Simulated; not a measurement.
Input:

Mg₂Si (antifluorite type, space group Fm-3m) is sheared across one {100} plane: the third cell vector gains the shift, so faults repeat every 9.5 Å. The cut lies between planes 1.59 Å apart; the cell height is held.

```yaml
crystal:
  lattice:
    - [4.50062, 0.00000, 0.00000]
    - [0.00000, 4.50062, 0.00000]
    - [2.25031, 2.25031, 9.54726]
  atoms:
    - { symbol: Si, position: [0.00000, 0.00000, 0.91667] }
    - { symbol: Si, position: [0.33333, 0.33333, 0.25000] }
    - { symbol: Si, position: [0.66667, 0.66667, 0.58333] }
    - { symbol: Mg, position: [0.91667, 0.41667, 0.08333] }
    - { symbol: Mg, position: [0.25000, 0.75000, 0.41667] }
    - { symbol: Mg, position: [0.58333, 0.08333, 0.75000] }
    - { symbol: Mg, position: [0.41667, 0.91667, 0.08333] }
    - { symbol: Mg, position: [0.75000, 0.25000, 0.41667] }
    - { symbol: Mg, position: [0.08333, 0.58333, 0.75000] }
```

In-plane vectors a = (4.501, 0.000) Å, b = (0.000, 4.501) Å, area 20.26 Å². The shift is s times the vector a (length 4.501 Å), so s = 1 restores the start. Atoms relax along the normal only. γ = [E(shift) − E(0)] / area.

The numbers are results of PBE (plane waves to 420 eV, PAW, scalar-relativistic), not measurements. k mesh 6×6×6 (Γ-centred), Fermi-Dirac smearing 0.05 eV. E is the zero-smearing estimate. Some relaxations began with atoms very close together and may have settled on another branch. As the smearing reaches across the gap at some points, the k mesh leaves noise in γ, roughly 0.02 J/m² as judged from a few cases. Faults lie only 9.5 Å apart, and holding the cell height raises γ above its relaxed value. Mg2Si was relaxed with its symmetry unable to fall. The zero of γ is zero shift.

The scan covers s from 0.000 to 0.917 in 12 points.

**Question.** Does γ have a local minimum between the ends of the line, and at which s?

**Answer.** No computed point is one.

**Question.** At which s is γ highest?

**Answer.** s = 0.500.

**Question.** What is the highest γ among twelve even steps of s?

**Answer.** 1.39 J/m².

(The slope of γ gives the shear force per area between the displaced halves; near zero shift its curvature is an elastic stiffness.)
